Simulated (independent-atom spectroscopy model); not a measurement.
# X-ray reflectivity of In / Ag / C / ZnO / SrTiO₃

Calculated: specular X-ray reflectivity by Parratt recursion with Névot-Croce roughness and Henke factors; no beam divergence or background; θ is the grazing angle of incidence, not 2θ. Photon energy 8047.8 eV; layers from the top.

```tsv
layer	density (g/cm³)	thickness (nm)	roughness of its top (nm)
In	7.1	8.31	0.46
Ag	9.75	2.24	0.32
C	2.14	23.5	0.75
ZnO	5.37	34.5	0.31
SrTiO₃	5.12	substrate	0.63
```

| θ (°) | log₁₀ R |
| --- | --- |
| 0.06 | -0.02 |
| 0.07 | -0.02 |
| 0.08 | -0.02 |
| 0.09 | -0.02 |
| 0.1 | -0.03 |
| 0.11 | -0.03 |
| 0.12 | -0.03 |
| 0.13 | -0.03 |
| 0.14 | -0.04 |
| 0.15 | -0.04 |
| 0.16 | -0.04 |
| 0.17 | -0.05 |
| 0.18 | -0.05 |
| 0.19 | -0.06 |
| 0.2 | -0.06 |
| 0.21 | -0.07 |
| 0.22 | -0.07 |
| 0.23 | -0.08 |
| 0.24 | -0.10 |
| 0.25 | -0.24 |
| 0.26 | -0.08 |
| 0.27 | -0.09 |
| 0.28 | -0.11 |
| 0.29 | -0.12 |
| 0.3 | -0.14 |
| 0.31 | -0.20 |
| 0.32 | -0.51 |
| 0.33 | -0.25 |
| 0.34 | -0.24 |
| 0.35 | -0.25 |
| 0.36 | -0.26 |
| 0.37 | -0.30 |
| 0.38 | -0.36 |
| 0.39 | -0.43 |
| 0.4 | -0.52 |
| 0.41 | -0.64 |
| 0.42 | -0.78 |
| 0.43 | -0.93 |
| 0.44 | -1.02 |
| 0.45 | -1.05 |

The reflectivity stays below one half from 0.38° on. Away from its ends the grid shows 2 minima deeper than 0.02 in log₁₀ R, and log₁₀ R is -1.1 at 0.45°.
